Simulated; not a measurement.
According to PBEsol in a plane-wave PAW code, TiNi$_{3}$ in the hexagonal phase (P6_3/mmc; Ni on 6h, Ti on 2c) relaxes to a = 5.034 Å, c = 4.109 Å. Ni has 12 nearest neighbours from 2.45 Å (anticuboctahedral); Ti has 12 nearest neighbours from 2.52 Å (anticuboctahedral). Against the elements it lies at -0.50 eV/atom, with no fitted shifts.

Electronic character: metallic (no gap). The magnetic state found is non-magnetic (starting moments vanished).

An equation-of-state fit gives a bulk modulus of 215 GPa. The highest mode at Γ lies at 8.75 THz.

The start of the workflow was typed in or built on a structure type; the Crystallography Open Database files this formula in space group No. 194, but the cells were not matched. Whether it is the stable phase at ambient conditions was not checked. The PBEsol relaxation kept the symmetry of its start; whether a distortion lowers the energy is not shown. The workflow began spin-polarised and lost its moments. As this level gives no gap, phonon frequencies hold no LO–TO term and depend on the k-mesh and smearing (Fermi–Dirac, 0.1 eV here). Axis ratios of metals converge slowly with the k-mesh, so a and c are less sure than the volume. The references are the lowest solids computed at this level, not always the standard phases.

Potentials: the earlier of the program's two PAW sets. The files were generated under PBE; for other functionals the program regenerates the frozen cores, and for LDA and PBEsol the local potential too.
